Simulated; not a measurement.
A scan (energy against volume; even scaling of the relaxed cell, symmetry kept) gave these values. All values below come from PBE (plane waves to 420 eV, PAW, scalar-relativistic).

| Item | Result |
|---|---|
| Bulk modulus B₀ (third-order Birch-Murnaghan fit) | 182 GPa |
| Pressure derivative B₀′ (fit) | 4.4 |
| Equilibrium volume of the fit | 17.94 Å³/atom |

Task: Of these crystals, all scanned alike, which one is it?
A) Rb (bcc, W type)
B) Nb₃Au (A15, Cr3Si type)
C) Rh (fcc, Cu type)
D) SnTe (rock salt)

Result: B, Nb₃Au (A15, Cr3Si type). The others have, for the bulk modulus: Rh 256 GPa, SnTe 40.5 GPa, Rb 2.8 GPa

All were relaxed with their symmetry unable to fall. Nb3Au is run without spin polarisation. Rh is run without spin polarisation. Spin-orbit coupling is left out.

(Under strain, the slope of the energy per volume gives the stress and its curvature an elastic modulus.)
